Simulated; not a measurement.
SnCH₃:
```yaml
crystal:
  lattice:
    - [4.63830, 0.00000, 0.00000]
    - [-2.31915, 4.01689, 0.00000]
    - [0.00000, 0.00000, 38.00000]
  atoms:
    - { symbol: Sn, position: [0.33333, 0.66667, 0.48833] }
    - { symbol: Sn, position: [0.66667, 0.33333, 0.51144] }
    - { symbol: C, position: [0.33333, 0.66667, 0.43104] }
    - { symbol: H, position: [0.58828, 0.79414, 0.42133] }
    - { symbol: H, position: [0.20586, 0.79414, 0.42133] }
    - { symbol: H, position: [0.20586, 0.41172, 0.42133] }
    - { symbol: C, position: [0.66667, 0.33333, 0.56893] }
    - { symbol: H, position: [0.92137, 0.46068, 0.57867] }
    - { symbol: H, position: [0.53932, 0.46068, 0.57867] }
    - { symbol: H, position: [0.53932, 0.07863, 0.57867] }
```
Free-standing layer in the xy plane with vacuum along z and no interaction between images.

Relaxed with r²SCAN+D4. Special points in fractions of this cell's reciprocal vectors: Γ (0.000, 0.000, 0.000); M (0.500, 0.000, 0.000); K (0.333, 0.333, 0.000).

**Question.** List the band energies nearest the valence-band maximum at these points for DFT-r²SCAN+D4 with spin–orbit coupling with PAW potentials.

**Answer.** In eV from the valence-band maximum; about four levels below and three above (degenerate sets whole), none deeper than 8.9 eV; … stands for higher levels left out; points with the same levels are listed once.

```tsv
k	below	above
Γ	-0.42 -0.42 0.00 0.00	0.50 0.50 2.26 2.26
M	-2.72 -2.72 -1.50 -1.50	1.46 1.46 3.56 3.56
K	-2.88 -2.87 -2.72 -2.71	3.92 …
```

Space group P3m1 (capped honeycomb (chair)-type). One methyl group is staggered and the other eclipsed against the Sn–Sn bonds, so the layer has no inversion centre and spin–orbit coupling can split levels at K; other methyl rotations were not tried. The layer was typed in or built on a layer type; whether it exists free-standing was not checked. The cell was relaxed with r²SCAN+D4 under the symmetry of its start; its stability against distortions is not shown here.

Potentials: the later of the program's two PAW sets.
